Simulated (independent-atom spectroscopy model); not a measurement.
**Angle-resolved photoemission from 0.82 nm GaAs on SiO₂**

Simulated: angle-resolved photoelectron peak ratio of a uniform film on a substrate, with effective attenuation lengths from TPP-2M inelastic mean free paths (nominal band gaps) corrected for elastic scattering by the single-scattering albedo, Dirac-Hartree-Slater cross sections, magic-angle geometry in the dipole approximation. Angles are from the surface normal. Film GaAs (4.83 g/cm³) on SiO₂ (2.2 g/cm³), photon energy 1486.7 eV, peaks Ga 2p3/2 (film) and O 1s (substrate).

Attenuation lengths: 0.864 nm for the film peak in the film, 1.82 nm for the substrate peak in the film and 2.59 nm in the substrate.

The ratio is R = R∞·[1 − exp(−d/(L_f cos θ))]/exp(−d/(L_s cos θ)), with L_f and L_s the first two lengths and R∞ = 1.111 the ratio of the bulk signals, which holds the third.

| emission angle (°) | film/substrate ratio |
| --- | --- |
| 0 | 1.07 |
| 10 | 1.09 |
| 20 | 1.14 |
| 30 | 1.24 |
| 40 | 1.42 |
| 45 | 1.55 |
| 50 | 1.73 |
| 55 | 1.97 |
